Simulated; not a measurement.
LiNbO3 in space group R-3c (No. 167; Li on 6a, Nb on 6b, O on 18e) at seven volumes, plane-wave PAW r²SCAN, shape and atoms relaxed at each. One row is withheld.

```tsv
V (Å³/atom)	P (GPa)	gap on the k-mesh (eV)
9.666	18.82	3.21
9.984	11.45	3.16
10.303	?	?
10.622	0.00	2.99
10.940	-4.40	2.88
11.259	-8.03	2.78
11.577	-10.99	2.68
```

Q: Fit the shown pressures and predict the withheld one.

A: P = (3/2)B₀(x^(7/2) − x^(5/2))[1 + (3/4)(B′ − 4)(x − 1)] with x = (V₀/V)^(2/3). Least squares on the six rows gives V₀ = 10.621 Å³/atom, B₀ = 158 GPa, B′ = 4.96. At V = 10.303, x = 1.0205 and P = 5.18 GPa. The run itself gave 5.23 GPa.

Q: Do the same for the gap.

A: A parabola in y = ln(V/V₀) gives E_g = 2.99 + (-3.1)y + (-6)y² eV; at y = -0.0304 that is 3.07 eV. The run gave 3.09 eV.

The workflow started from a Materials Project entry (that database holds measured and hypothetical structures alike); the Crystallography Open Database files this formula in space group No. 167, but the cells were not matched. It is not the phase usual at ambient conditions (space group No. 161). The cell was relaxed with r²SCAN under the symmetry of its start. At this level the phase is dynamically unstable (imaginary phonons). No spin polarisation was allowed. Spin–orbit coupling is left out wherever it is not named.

Potentials: the earlier of the program's two PAW sets. The files were generated under PBE; for other functionals the program regenerates the frozen cores, and for LDA and PBEsol the local potential too.
